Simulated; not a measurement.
GeSe in space group Pnma (No. 62; Ge on 4c, Se on 4c) at seven volumes, r²SCAN+D4 (plane waves, PAW), shape and atoms relaxed at each. One row is withheld.

| V (Å³/atom) | P (GPa) | gap on the k-mesh (eV) |
|---|---|---|
| 21.801 | 3.04 | 0.78 |
| 22.519 | 1.72 | 0.94 |
| 23.238 | ? | ? |
| 23.957 | 0.00 | 1.07 |
| 24.675 | -0.64 | 1.13 |
| 25.394 | -1.12 | 1.17 |
| 26.113 | -1.49 | 1.21 |

Problem. Fit the shown pressures and predict the withheld one.

Solution. P = (3/2)B₀(x^(7/2) − x^(5/2))[1 + (3/4)(B′ − 4)(x − 1)] with x = (V₀/V)^(2/3). Least squares on the six rows gives V₀ = 23.930 Å³/atom, B₀ = 23.4 GPa, B′ = 7.16. At V = 23.238, x = 1.0198 and P = 0.76 GPa. The run itself gave 0.76 GPa.

Problem. Do the same for the gap.

Solution. A parabola in y = ln(V/V₀) gives E_g = 1.08 + (2.2)y + (-9)y² eV; at y = -0.0293 that is 1.00 eV. The run gave 1.02 eV.

The r²SCAN+D4 relaxation kept the symmetry of its start; of distortions, only those at the zone centre were tested. Scalar-relativistic: spin–orbit coupling is off unless named, which matters more the heavier the elements.

Potentials: the later of the program's two PAW sets.
